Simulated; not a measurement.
**KAcS2 (NaFeO2-type structure)**

Level of theory: DFT, PBE, scalar-relativistic, no spin polarisation; plane waves to 600 eV with PAW datasets, Γ-centred 6×6×6 mesh, 0.05 eV Gaussian smearing; PAW files: the program's generated set soft_2.

```
K Ac S
1.0
     2.21746    1.28025    7.41731
    -2.21746    1.28025    7.41731
     0.00000   -2.56051    7.41731
K Ac S
1 1 2
Cartesian
  0.0000 0.0000 11.1260
  0.0000 0.0000 0.0000
  0.0000 0.0000 5.8324
  0.0000 0.0000 16.4196
```

The cell came from substitution into a structure type; whether the compound takes it is for experiment to say.

The cell is relaxed to zero pressure at this level.

Elastic constants come from the stress of slightly strained cells with relaxed atoms, in GPa, Voigt order xx, yy, zz, yz, xz, xy in the Cartesian frame of the vectors above.

```
74.1 23.0 18.3  3.4  0.0  0.0
23.0 74.1 18.3 -3.4  0.0  0.0
18.3 18.3 45.9  0.0  0.0  0.0
 3.4 -3.4  0.0 17.0  0.0  0.0
 0.0  0.0  0.0  0.0 17.0  3.4
 0.0  0.0  0.0  0.0  3.4 25.5
```

Task: Work out the Voigt, Reuss and Hill moduli.

Result: Voigt: K = (C11 + C22 + C33 + 2(C12 + C13 + C23))/9 = 35 GPa, G = (C11 + C22 + C33 − C12 − C13 − C23 + 3(C44 + C55 + C66))/15 = 21 GPa. Reuss, from the compliances S = C⁻¹: K = 33 GPa, G = 19.5 GPa. Hill means: K = 34 GPa, G = 20 GPa.

Task: And Young's modulus, Poisson's ratio, Pugh's ratio and the anisotropy?

Result: E = 9KG/(3K + G) = 50 GPa, ν = (3K − 2G)/(6K + 2G) = 0.25, K/G = 1.67 (under the 1.75 that Pugh's rule, made for metals, takes as the line between brittle and ductile), universal anisotropy index 5G_V/G_R + K_V/K_R − 6 = 0.42. The eigenvalues of C are 15.8, 16.3, 27, 35, 52, 108 GPa, all positive.

Task: What sound velocities and Debye temperature follow for a polycrystal?

Result: With a density of 4.340 g/cm³ (mean mass 82.6 u, 31.59 Å³/atom), K = 33.8 and G = 20.19 GPa from the unrounded constants, v_l = √((K + 4G/3)/ρ) = 3740 m/s and v_t = √(G/ρ) = 2160 m/s. The mean [(1/v_l³ + 2/v_t³)/3]^(−1/3) is 2390 m/s, and θ_D = (ħ/k_B)(6π²/V)^(1/3) v_m ≈ 230 K, with V the volume an atom. This is the low-temperature, elastic estimate.

The equation of state, an independent route, gives B0 = 33 GPa; its match is the Reuss value, 33 GPa, which holds for uniform pressure.

It took of the order of 10 core-minutes on a shared host.

 Spin–orbit coupling, which matters for such heavy elements, is left out.
